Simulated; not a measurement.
Input:

hypothetical TaAs (CsCl type)

```
CELL_PARAMETERS angstrom
      3.17812     0.00000     0.00000
      0.00000     3.17812     0.00000
      0.00000     0.00000     3.17812
ATOMIC_POSITIONS crystal
  Ta 0.00000 0.00000 0.00000
  As 0.50000 0.50000 0.50000
```

This relaxed cell (volume V₀) is scaled evenly in all directions, its shape held. Symmetry pins the atoms to their sites.

Method: PBEsol (plane waves to 420 eV, PAW, scalar-relativistic). k mesh 15×15×15 (Γ-centred), Fermi-Dirac smearing 0.05 eV. E stands for the smeared free energy. Compression counts positive. Spin-orbit coupling is left out, though Ta is heavy. TaAs is run without spin polarisation. TaAs was placed on the CsCl prototype; in this space group it isn't among the measured cells at hand, so it is a hypothetical phase, unless it forms under other conditions. TaAs was relaxed with its symmetry unable to fall. The zero of ΔE is the relaxed starting cell.

The scan covers V/V₀ from 0.940 to 1.060 in 9 points.

### Question
What pressure does the cell carry at V/V₀ = 0.940?

### Answer
13.8 GPa.

### Question
What is ΔE at V/V₀ = 0.940?

### Answer
39 meV/atom.

### Question
What is ΔE at V/V₀ = 1.060?

### Answer
32 meV/atom.

(Under strain, the slope of the energy per volume gives the stress and its curvature an elastic modulus.)
